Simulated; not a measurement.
PaRu₃ (AuCu3-type structure)

Computed with an electronic-structure code (plane waves, PAW, 420 eV cutoff): PBEsol, scalar-relativistic, collinear spin, 8×8×8 k-mesh, Gaussian smearing of 0.05 eV. The datasets are the program's generated set soft_2.

```xyz
4
Lattice="3.9872 0.0000 0.0000 0.0000 3.9872 0.0000 0.0000 0.0000 3.9872" Properties=species:S:1:pos:R:3 pbc="T T T"
Pa    0.0000    0.0000    0.0000
Ru    0.0000    1.9936    1.9936
Ru    1.9936    1.9936    0.0000
Ru    1.9936    0.0000    1.9936
```

The start was a prototype's sites filled with these elements, not a measured cell.

Magnetic state: non-magnetic, site spin moments none.

Question: Which orbitals carry the states at the Fermi level, and how many states are there?

Answer: Within 0.1 eV of it: Ru 4d 68 %, Pa 5f 11 %, Pa 6d 10 % (shares among the projected shells; no valence p shell of Ru is among them; no valence p shell of Pa is among them). The density of states at the Fermi level is about 4.1 states/eV per cell, averaged over 0.3 eV.

Density of states (tetrahedra, averaged over 0.5 eV; states/eV per cell of 4 atoms; energy in eV from the Fermi level; projections on Löwdin-orthogonalised atomic orbitals, summed over sites):

| E | total | Ru 4d up | Ru 4d down | Pa 5f up | Pa 5f down | Pa 6d up |
| --- | --- | --- | --- | --- | --- | --- |
| -6.10 | 0.1 | 0.0 | 0.0 | 0.0 | 0.0 | 0.0 |
| -5.60 | 0.4 | 0.1 | 0.1 | 0.0 | 0.0 | 0.0 |
| -5.10 | 1.3 | 0.3 | 0.3 | 0.0 | 0.0 | 0.2 |
| -4.60 | 4.0 | 1.2 | 1.2 | 0.0 | 0.0 | 0.4 |
| -4.10 | 6.9 | 2.3 | 2.3 | 0.1 | 0.1 | 0.6 |
| -3.60 | 6.0 | 2.3 | 2.3 | 0.1 | 0.1 | 0.3 |
| -3.10 | 5.6 | 2.1 | 2.1 | 0.1 | 0.1 | 0.3 |
| -2.60 | 3.5 | 1.3 | 1.3 | 0.1 | 0.1 | 0.2 |
| -2.10 | 3.3 | 1.3 | 1.3 | 0.1 | 0.1 | 0.2 |
| -1.60 | 7.6 | 3.0 | 3.0 | 0.2 | 0.2 | 0.3 |
| -1.10 | 11.1 | 4.2 | 4.2 | 0.6 | 0.6 | 0.4 |
| -0.60 | 5.4 | 2.0 | 2.0 | 0.3 | 0.3 | 0.1 |
| -0.10 | 4.1 | 1.5 | 1.5 | 0.2 | 0.2 | 0.2 |
| 0.40 | 3.2 | 1.0 | 1.0 | 0.2 | 0.2 | 0.2 |
| 0.90 | 2.1 | 0.7 | 0.7 | 0.2 | 0.2 | 0.1 |
| 1.40 | 3.0 | 1.1 | 1.1 | 0.3 | 0.3 | 0.1 |
| 1.90 | 2.3 | 0.3 | 0.3 | 0.8 | 0.8 | 0.0 |
| 2.40 | 16.6 | 1.1 | 1.1 | 6.9 | 6.9 | 0.2 |
| 2.90 | 8.5 | 0.8 | 0.8 | 3.1 | 3.1 | 0.2 |
| 3.40 | 1.1 | 0.1 | 0.1 | 0.2 | 0.2 | 0.1 |
| 3.90 | 4.5 | 0.7 | 0.7 | 0.1 | 0.1 | 1.1 |

The calculation's cell holds 61 valence electrons, an odd number. Without magnetic order each band takes two, so one stays part-filled and the crystal must be a metal. (Only strong correlation, outside this picture, could make a Mott insulator of it.)

These numbers lack spin–orbit coupling. The starting moments died out; a magnetic state reached from other starts isn't excluded.

Timing: the run behind this (4 atoms in its input, 2 SCF iterations) needed 14 s of wall time on 4 threads (processor not recorded). The program was a development build.
